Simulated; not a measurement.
Data:

TiN:
```
TiN
1.0
    0.00000     2.12324     2.12324
    2.12324     0.00000     2.12324
    2.12324     2.12324     0.00000
Ti N
1 1
Direct
  0.00000   0.00000   0.00000
  0.50000   0.50000   0.50000
```

This is the PBE-relaxed structure.

All from plane-wave PAW PBE, unless another level is named. Estimate the electronic character.

metallic (no gap).

Next, the formation energy from the elements (no fitted shifts)?

-1.70 eV/atom.

Predict the density of states at the Fermi level.

0.42 states/eV per atom (mean over ±0.08 eV).

Space group Fm-3m (rock salt). Symmetry was held in the PBE relaxation. No spin polarisation was allowed. With an odd number of electrons in the cell and no spin polarisation, the count alone makes it a metal. The references are the lowest solids computed at this level, not always the standard phases (solids in place of the gases).

Potentials: the earlier of the program's two PAW sets.
